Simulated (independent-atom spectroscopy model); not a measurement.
Simulated without chemical shifts from Dirac-Slater cross sections, dipole angular factors and TPP-2M paths; analyser transmission is flat. The TPP-2M gap parameter is set to 0, which shortens the paths if the solid is an insulator. Listed are full shells bound by more than 14 eV, with kinetic energy above 150 eV and area above 1 % of the strongest (a doublet is listed only if both partners pass the cuts on binding and kinetic energy, and then whole if its stronger partner passes 1 %); Auger lines and the 2s levels of N, O and F are left out, and shallow levels are bands in real solids. Conditions: photon energy 1253.6 eV, 60° between source and analyser; density 3.685 g/cm³.

Q: Which composition gives this spectrum?

| binding energy (eV) | relative intensity |
| --- | --- |
| 18.3 | 5.8 |
| 34.8 | 4.2 |
| 54.6 | 56.9 |
| 55.5 | 39.0 |
| 160.7 | 100.0 |
| 166.5 | 51.3 |
| 229.6 | 43.6 |
| 294.6 | 35.6 |
| 297.3 | 18.2 |
| 378.6 | 25.9 |

In this model the signal per atom, relative to the largest, is 0.891 for the peak at 294.6, 1.00 for the peak at 160.7.

A. K₂Se₅
B. K₂Se
C. KSe
D. K₅Se₃

A: A. Assignments: 18.3 K 3p, 34.8 K 3s, 54.6 Se 3d5/2, 55.5 Se 3d3/2, 160.7 Se 3p3/2, 166.5 Se 3p1/2, 229.6 Se 3s, 294.6 K 2p3/2, 297.3 K 2p1/2, 378.6 K 2s. Intensity over signal per atom gives K 35.6/0.891 ≈ 40, Se 100.0/1.00 ≈ 100, in the ratio 2 : 5.
